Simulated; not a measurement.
The relaxed structure here is a generated cell of Rh: the first start was made by placing the elements on the sites of a structure type, and the end was not matched to a known phase here, so it may be hypothetical. Known forms of Rh include space group No. 225.

A relaxed structure of Rh. Method: PBEsol (plane waves to 420 eV, PAW, scalar-relativistic).

```xyz
2
Lattice="1.3232 0.7639 4.6364 -1.3232 0.7639 4.6364 0.0000 -1.5279 4.6364" Properties=species:S:1:pos:R:3 pbc="T T T"
Rh     0.0000     0.0000     1.2297
Rh     0.0000     0.0000    12.6796
```

Q: Find the space group and the Wyckoff positions (tolerance 0.01 Å).

A: Space group R-3m, hexagonal axes (No. 166); a = 2.6464 Å, b = 2.6464 Å, c = 13.9093 Å, α = 90.00°, β = 90.00°, γ = 120.00°

| atom | site | symmetry | x | y | z |
|---|---|---|---|---|---|
| Rh | 6c | 3m | 0.0000 | 0.0000 | 0.0884 |

Q: Give the shortest distances between elements (the closest pairs, up to four, under 3.6 Å).

A: Rh–Rh 2.46 Å.

```yaml
volume_per_atom: 14.06 Å³
band_gap: no gap (metallic)
Density of states at the Fermi level: about 1.1 states/eV/atom (0.05 eV Fermi–Dirac broadening, 20×20×20 k-mesh)
```

The calculation was run without spin polarisation, so magnetic order was not tested.

It was reached from a disturbed copy of a Fmmm (No. 69) cell, against which it lies -0.14 eV/atom.
